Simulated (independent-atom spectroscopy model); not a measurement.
## Photoelectron survey of Sm₃In₅

Material: Sm₃In₅, density 7.907 g/cm³ (from a DFT-relaxed cell). Simulated without chemical shifts from Dirac-Slater cross sections, dipole angular factors and TPP-2M paths; analyser transmission is flat. The TPP-2M gap parameter is set to 0, which shortens the paths if the solid is an insulator. Listed are full shells bound by more than 14 eV, with kinetic energy above 150 eV and area above 1 % of the strongest (a doublet is listed only if both partners pass the cuts on binding and kinetic energy, and then whole if its stronger partner passes 1 %); Auger lines and the 2s levels of N, O and F are left out, and shallow levels are bands in real solids.

Conditions: photon energy 1253.6 eV, 54.7° between source and analyser.

```
binding energy (eV)  assignment  relative intensity
               16.9    In 4d5/2                13.6
               17.7    In 4d3/2                 9.4
               21.3       Sm 5p                 3.9
               37.4       Sm 5s                 1.3
               73.5       In 4p                21.0
              122.9       In 4s                 6.1
              129.0       Sm 4d                48.0
              247.4    Sm 4p3/2                15.9
              265.6    Sm 4p1/2                 7.1
              347.2       Sm 4s                 5.8
              443.9    In 3d5/2               100.0
              451.4    In 3d3/2                68.4
              665.3    In 3p3/2                45.2
              703.2    In 3p1/2                20.7
              827.2       In 3s                12.6
```
